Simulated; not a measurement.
Here is the system:

Cs2NbF6:
```yaml
crystal:
  lattice:
    - [6.36544, 0.00000, 0.00000]
    - [-3.18272, 5.51263, 0.00000]
    - [0.00000, 0.00000, 4.87887]
  atoms:
    - { symbol: Cs, position: [0.66667, 0.33333, 0.30023] }
    - { symbol: Cs, position: [0.33333, 0.66667, 0.69977] }
    - { symbol: Nb, position: [0.00000, 0.00000, 0.00000] }
    - { symbol: F, position: [0.84590, 0.15410, 0.79008] }
    - { symbol: F, position: [0.15410, 0.84590, 0.20992] }
    - { symbol: F, position: [0.84590, 0.69180, 0.79008] }
    - { symbol: F, position: [0.15410, 0.30820, 0.20992] }
    - { symbol: F, position: [0.30820, 0.15410, 0.79008] }
    - { symbol: F, position: [0.69180, 0.84590, 0.20992] }
```

This is the PBEsol-relaxed structure. The run started spin-polarised and ended ferromagnetic. Tensor components refer to the Cartesian frame of this cell.

Q: All from PBEsol in a plane-wave PAW code, unless another level is named. Give the electron effective mass, band 1 of 2 at the edge.

A: 9.0 along x, 20 along z (mₑ).

Q: Next, the band gap?

A: 0.12 eV (indirect).

Q: Predict the conduction-band minimum.

A: at Γ.

Q: And the valence-band maximum?

A: at H.

Q: Predict the weight of the valence-edge state by species (Voronoi cells).

A: Nb 69 %, F 31 %.

Space group P-3m1. The workflow started from a Materials Project entry (that database holds measured and hypothetical structures alike); the Crystallography Open Database files this formula in space group No. 164, but the cells were not matched. Its standing as an ambient phase is unchecked. The cell was relaxed with PBEsol under the symmetry of its start; its stability against distortions is not shown here. The final state is ferromagnetic, chosen from 4 collinear starts compared on coarse meshes (ties went to the first, and starts can fall back to one state), not a proven ground state; the three antiferromagnetic cells tried have practically the same energy and somewhat wider gaps on those meshes. No Hubbard U is applied. Spin–orbit coupling is left out wherever it is not named.

Potentials: the later of the program's two PAW sets.
